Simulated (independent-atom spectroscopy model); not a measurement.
Simulated ion backscattering from a thin film (Rutherford cross sections with L'Ecuyer screening, mean atomic weights, no energy loss or resonances); ideal resolution, and atoms about as light as the ion give no peak. Conditions: 1 MeV ⁴He ions, scattering angle 150°.

Problem. Which composition gives this spectrum?

| energy (keV) | relative intensity |
| --- | --- |
| 585 | 4.7 |
| 865 | 100.0 |

In this model the signal per atom, relative to the largest, is 0.0948 for the peak at 585, 1.00 for the peak at 865.

A. Si₄Rh₃
B. Si₂Rh₃
C. Si₅Rh₄
D. SiRh₂

Solution. D. Assignments: 585 Si, 865 Rh. Intensity over signal per atom gives Si 4.7/0.0948 ≈ 50, Rh 100.0/1.00 ≈ 100, in the ratio 1 : 2.
